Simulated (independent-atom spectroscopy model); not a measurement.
Simulated: angle-resolved photoelectron peak ratio of a uniform film on a substrate, with effective attenuation lengths from TPP-2M inelastic mean free paths (nominal band gaps) corrected for elastic scattering by the single-scattering albedo, Dirac-Hartree-Slater cross sections, magic-angle geometry in the dipole approximation. Angles are from the surface normal. Film NiO (6.45 g/cm³) on GaN (6.15 g/cm³), photon energy 1486.7 eV, peaks Ni 2p3/2 (film) and Ga 2p3/2 (substrate).

Attenuation lengths: 1.03 nm for the film peak in the film, 0.675 nm for the substrate peak in the film and 0.707 nm in the substrate.

Q: The model is R = R∞·[1 − exp(−d/(L_f cos θ))]/exp(−d/(L_s cos θ)), with L_f and L_s the lengths of the film and substrate peaks in the film, and R∞ = 1.139 the ratio of the two bulk signals. How thick is the film?

```
emission angle (°)  film/substrate ratio
                 0                  5.61
                10                  5.82
                20                  6.54
                30                  8.08
                40                  11.4
                45                  14.5
                50                  19.6
                55                  29.1
```

A: d = 1.3 nm. At normal emission 1 − exp(−d/L_f) = 0.717 and exp(−d/L_s) = 0.146, which gives R ≈ 5.61.
